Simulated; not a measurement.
Ti₂CFO:
```yaml
crystal:
  lattice:
    - [3.01015, 0.00000, 0.00000]
    - [-1.50507, 2.60686, 0.00000]
    - [0.00000, 0.00000, 36.00000]
  atoms:
    - { symbol: O, position: [0.00000, 0.00000, 0.43570] }
    - { symbol: Ti, position: [0.33333, 0.66667, 0.46123] }
    - { symbol: C, position: [0.66667, 0.33333, 0.49835] }
    - { symbol: Ti, position: [0.00000, 0.00000, 0.52993] }
    - { symbol: F, position: [0.33333, 0.66667, 0.56430] }
```
Free-standing layer in the xy plane with vacuum along z and no interaction between images.

Relaxed with r²SCAN+D4.

Task: All from DFT-r²SCAN+D4 with PAW potentials, unless another level is named. Give the electronic character.

Result: metallic.

Task: Give the work function.

Result: 4.35 from the upper, 6.05 eV from the lower vacuum level.

Space group P3m1 (Janus MXene-type). The layer was typed in or built on a layer type; whether it exists free-standing was not checked. The cell was relaxed with r²SCAN+D4 under the symmetry of its start; whether a distortion lowers the energy is not shown. The workflow began spin-polarised and lost its moments. The compound may be a true metal, but semilocal functionals without U, or a wrong spin order, can also close a gap.

Potentials: the later of the program's two PAW sets.
